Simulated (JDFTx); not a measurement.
An input for a modified build of JDFTx (TiRh(001), soft-sphere model, water, 1 M KCl; bohr, hartree) and the course of its log:

```
lattice \
  5.5569475393 0.0000000000 0.0000000000 \
  0.0000000000 5.5569475393 0.0000000000 \
  0.0000000000 0.0000000000 43.0857556415
coords-type Lattice
ion Rh 0.0000000000 0.0000000000 -0.1401244308 0
ion Rh 0.0000000000 0.0000000000 0.0000000000 0
ion Rh 0.0000000000 0.0000000000 0.1401244308 0
ion Ti 0.5000000000 0.5000000000 -0.0748019740 0
ion Ti 0.5000000000 0.5000000000 0.0748019740 0
ion-species pseudo/rh_pbe_v1.4.upf
ion-species pseudo/ti_pbe_v1.4.upf
elec-cutoff 20 100
elec-ex-corr gga-PBE
coulomb-interaction Slab 001
coulomb-truncation-embed 0 0 0
kpoint-folding 8 8 1
elec-smearing Fermi 0.01
elec-n-bands 47
target-mu -0.071294
electronic-scf nIterations 100 energyDiffThreshold 1e-07
fluid LinearPCM
pcm-variant SoftSphere
fluid-solvent H2O
fluid-cation K+ 1
fluid-anion Cl- 1
fluid-minimize nIterations 400 knormThreshold 1e-12
wavefunction read f2.wfns
elec-initial-eigenvals f2.eigenvals
elec-initial-fillings read f2.fillings
fluid-initial-state f2.fluidState
dump-name f2_u0.$VAR
dump End State Ecomponents EigStats BandEigs Forces ElecDensity IonicPositions Fillings Kpoints Dtot FluidDebug BoundCharge FluidDensity
```

```
[one cycle in 5 is shown, and the last three; fluid-solver lines are left out]
	FillingsUpdate:  mu: -0.071294000  nElectrons: 70.378721
SCF: Cycle:  0   G: -356.755454025400297   dG: +1.343e-01   |Residual|: 9.205e-02   |deigs|: 7.942e-07
	FillingsUpdate:  mu: -0.071294000  nElectrons: 69.365628
SCF: Cycle:  5   G: -356.890310572089561   dG: -7.868e-03   |Residual|: 2.153e-02   |deigs|: 2.946e-03
	FillingsUpdate:  mu: -0.071294000  nElectrons: 69.256531
SCF: Cycle: 10   G: -356.890359302562558   dG: -4.438e-04   |Residual|: 1.199e-02   |deigs|: 2.645e-04
	FillingsUpdate:  mu: -0.071294000  nElectrons: 69.482326
SCF: Cycle: 15   G: -356.892497154835326   dG: -5.652e-05   |Residual|: 2.665e-03   |deigs|: 5.355e-04
	FillingsUpdate:  mu: -0.071294000  nElectrons: 69.608400
SCF: Cycle: 20   G: -356.892858012780437   dG: -4.430e-05   |Residual|: 1.437e-03   |deigs|: 4.351e-04
	FillingsUpdate:  mu: -0.071294000  nElectrons: 69.677419
SCF: Cycle: 25   G: -356.892996915591539   dG: +3.010e-04   |Residual|: 1.647e-03   |deigs|: 1.089e-03
	FillingsUpdate:  mu: -0.071294000  nElectrons: 69.760285
SCF: Cycle: 30   G: -356.893236551219388   dG: -7.830e-05   |Residual|: 2.296e-03   |deigs|: 3.414e-04
	FillingsUpdate:  mu: -0.071294000  nElectrons: 69.546714
SCF: Cycle: 35   G: -356.892701201279351   dG: -3.168e-05   |Residual|: 9.348e-04   |deigs|: 2.581e-04
	FillingsUpdate:  mu: -0.071294000  nElectrons: 69.587120
SCF: Cycle: 40   G: -356.892788397942638   dG: -3.060e-04   |Residual|: 1.100e-03   |deigs|: 2.336e-03
	FillingsUpdate:  mu: -0.071294000  nElectrons: 69.825320
SCF: Cycle: 45   G: -356.893409460994917   dG: +5.405e-05   |Residual|: 2.333e-03   |deigs|: 1.421e-04
	FillingsUpdate:  mu: -0.071294000  nElectrons: 69.501947
SCF: Cycle: 50   G: -356.892493077027552   dG: -4.204e-05   |Residual|: 2.337e-03   |deigs|: 3.653e-04
	FillingsUpdate:  mu: -0.071294000  nElectrons: 69.940896
SCF: Cycle: 55   G: -356.893791238580945   dG: -4.214e-04   |Residual|: 3.019e-03   |deigs|: 1.103e-03
	FillingsUpdate:  mu: -0.071294000  nElectrons: 69.471885
SCF: Cycle: 60   G: -356.892331521611709   dG: +4.477e-05   |Residual|: 3.619e-03   |deigs|: 2.769e-04
	FillingsUpdate:  mu: -0.071294000  nElectrons: 69.522831
SCF: Cycle: 65   G: -356.892539275680633   dG: +1.937e-04   |Residual|: 2.263e-03   |deigs|: 1.459e-03
	FillingsUpdate:  mu: -0.071294000  nElectrons: 69.905311
SCF: Cycle: 70   G: -356.893683689311615   dG: -5.021e-04   |Residual|: 2.665e-03   |deigs|: 1.405e-03
	FillingsUpdate:  mu: -0.071294000  nElectrons: 69.560387
SCF: Cycle: 75   G: -356.892654994357031   dG: -1.183e-06   |Residual|: 1.562e-03   |deigs|: 5.204e-05
	FillingsUpdate:  mu: -0.071294000  nElectrons: 69.656979
SCF: Cycle: 80   G: -356.892928287483414   dG: +2.566e-05   |Residual|: 1.190e-03   |deigs|: 1.281e-04
	FillingsUpdate:  mu: -0.071294000  nElectrons: 69.686591
SCF: Cycle: 85   G: -356.892999478360650   dG: +9.475e-05   |Residual|: 1.258e-03   |deigs|: 3.685e-04
	FillingsUpdate:  mu: -0.071294000  nElectrons: 69.580426
SCF: Cycle: 90   G: -356.892718642037948   dG: -1.214e-06   |Residual|: 1.357e-03   |deigs|: 2.652e-05
	FillingsUpdate:  mu: -0.071294000  nElectrons: 69.668990
SCF: Cycle: 95   G: -356.892951122522902   dG: -7.817e-05   |Residual|: 1.243e-03   |deigs|: 4.325e-04
	FillingsUpdate:  mu: -0.071294000  nElectrons: 69.642243
SCF: Cycle: 97   G: -356.892925131511277   dG: +7.928e-05   |Residual|: 1.183e-03   |deigs|: 4.284e-04
	FillingsUpdate:  mu: -0.071294000  nElectrons: 69.530370
SCF: Cycle: 98   G: -356.892672631800792   dG: +2.525e-04   |Residual|: 8.918e-04   |deigs|: 1.861e-03
	FillingsUpdate:  mu: -0.071294000  nElectrons: 69.451424
SCF: Cycle: 99   G: -356.892341293758705   dG: +3.313e-04   |Residual|: 2.086e-03   |deigs|: 2.095e-03
SCF: None of the convergence criteria satisfied after 100 iterations.
IonicMinimize: Iter:   0  G: -356.892341293758705  |grad|_K:  0.000e+00
IonicMinimize: Converged (|grad|_K<1.000000e-04).
```

This run gave no converged result. The electronic loop ended without meeting its threshold, so the last energy, electron count and forces aren't results.
